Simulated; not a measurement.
K3V3O8:
Space group P-3m1 (No. 164); a = b = 5.6291 Å, c = 7.3708 Å, α = β = 90.00°, γ = 120.00°

```json
[
 {"atom": "K", "site": "1a", "symmetry": "-3m.", "x": "0.0000", "y": "0.0000", "z": "0.0000"},
 {"atom": "K", "site": "2d", "symmetry": "3m.", "x": "0.3333", "y": "0.6667", "z": "0.3152"},
 {"atom": "V", "site": "1b", "symmetry": "-3m.", "x": "0.0000", "y": "0.0000", "z": "0.5000"},
 {"atom": "V", "site": "2d", "symmetry": "3m.", "x": "0.6667", "y": "0.3333", "z": "0.2579"},
 {"atom": "O", "site": "2d", "symmetry": "3m.", "x": "0.6667", "y": "0.3333", "z": "0.0346"},
 {"atom": "O", "site": "6i", "symmetry": ".m.", "x": "0.3325", "y": "0.1663", "z": "0.3405"}
]
```
The run is spin-polarised, in the one order tried: ferromagnetic.

Relaxed at zero pressure with DFT-r²SCAN with PAW potentials.

The volume is lowered by 9 % and shape and atoms relax at that volume. What pressure results, and how do the axes share the change?

7.1 GPa; a -2.6 %, b -2.6 %, c -4.0 %; the energy rises by 26 meV/atom.

The gap sampled on the k-mesh is 0.65 eV before. And after?

0.52 eV.

Give the new structure.


Space group P-3m1 (No. 164); a = b = 5.481 Å, c = 7.076 Å, α = β = 90.00°, γ = 120.00°

```json
[
 {"atom": "K", "site": "1a", "symmetry": "-3m.", "x": "0.0000", "y": "0.0000", "z": "0.0000"},
 {"atom": "K", "site": "2d", "symmetry": "3m.", "x": "0.3333", "y": "0.6667", "z": "0.3360"},
 {"atom": "V", "site": "1b", "symmetry": "-3m.", "x": "0.0000", "y": "0.0000", "z": "0.5000"},
 {"atom": "V", "site": "2d", "symmetry": "3m.", "x": "0.6667", "y": "0.3333", "z": "0.2402"},
 {"atom": "O", "site": "2d", "symmetry": "3m.", "x": "0.6667", "y": "0.3333", "z": "0.0088"},
 {"atom": "O", "site": "6i", "symmetry": ".m.", "x": "0.3292", "y": "0.1646", "z": "0.3314"}
]
```

The phase is kept; no other phase was compared at this pressure.

The workflow started from a Materials Project entry (that database holds measured and hypothetical structures alike); the Crystallography Open Database copy checked does not list it. Whether it is the stable phase at ambient conditions was not checked. The r²SCAN relaxation kept the symmetry of its start; whether a distortion lowers the energy is not shown. Magnetic state: ferromagnetic, the only order run, not a proven ground state. Other orbital occupations within this spin state were not tried. No Hubbard U is applied.

Potentials: the later of the program's two PAW sets.
